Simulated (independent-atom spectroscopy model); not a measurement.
## Simulated characterisation of EuGa₄

Density 6.833 g/cm³ (from a cell in the Crystallography Open Database); formula mass 431 g/mol; mass fractions Eu 35.3 %, Ga 64.7 %.

**Photon attenuation.** Computed as the mass-weighted sum of elemental attenuation coefficients from the Elam tables.

```csv
hν (keV),μ/ρ (cm²/g),half-value layer (mm),photo (%),coherent (%),incoherent (%)
1.82,3482,0.000291,99.8,0.2,0.0
5,271.6,0.00374,98.5,1.5,0.0
8.67,165.3,0.00614,98.4,1.6,0.0
17.48,58.05,0.0175,97.8,2.0,0.2
20,40.39,0.0251,97.3,2.5,0.2
30,13.38,0.0758,94.9,4.3,0.8
61.6,4.934,0.206,93.8,3.8,2.4
150,0.5341,1.90,72.2,7.3,20.5
300,0.1567,6.48,35.4,6.9,57.7
511,0.09190,11.0,15.1,4.2,80.7
```

**X-ray optical constants.** With n = 1 − δ + iβ, δ and β are computed by summing Henke factors over the formula unit; they are rough near edges. The attenuation length counts photoabsorption alone, and no critical angle is given where β exceeds 0.3 δ.

```
hν (eV)          δ          β  attenuation length (μm)  critical angle (°)
  183.3  1.421e-02  1.405e-02                   0.0383                   –
  676.8  1.736e-03  4.555e-04                    0.320                3.38
  929.7  8.110e-04  1.606e-04                    0.661                2.31
    998  6.389e-04  1.286e-04                    0.769                2.05
 1253.6  4.751e-04  4.122e-04                    0.191                   –
   1410  4.776e-04  3.000e-04                    0.233                   –
 5414.7  4.027e-05  2.710e-06                     6.72               0.514
 6403.8  2.823e-05  1.470e-06                     10.5               0.431
   6560  2.676e-05  1.346e-06                     11.2               0.419
  14200  6.093e-06  4.818e-07                     14.4               0.200
```

The total electron density is 1.79 per Å³.

**Electron mean free paths.** Computed with TPP-2M (inelastic) and free-atom Dirac partial waves (elastic, transport); the effective attenuation length for overlayers is L = λ(1 − 0.738 ω) with albedo ω = λ/(λ + λ_tr). The TPP-2M gap parameter is set to 0, which shortens the paths if the solid is an insulator. Both formulas are extrapolated above 2 keV.

TPP-2M valence count per formula unit: 20; free-electron plasmon energy 16.2 eV.

| energy (eV) | inelastic λ (nm) | elastic (nm) | transport (nm) | albedo | attenuation length (nm) |
| --- | --- | --- | --- | --- | --- |
| 200 | 0.725 | 0.477 | 1.39 | 0.343 | 0.541 |
| 341 | 0.997 | 0.602 | 1.83 | 0.352 | 0.738 |
| 500 | 1.29 | 0.725 | 2.45 | 0.345 | 0.962 |
| 700 | 1.64 | 0.863 | 3.41 | 0.325 | 1.25 |
| 1400 | 2.77 | 1.26 | 7.70 | 0.264 | 2.23 |
| 2760 | 4.74 | 1.85 | 19.1 | 0.199 | 4.04 |
| 3000 | 5.07 | 1.94 | 21.4 | 0.192 | 4.35 |
| 8000 | 11.4 | 3.59 | 91.7 | 0.111 | 10.5 |
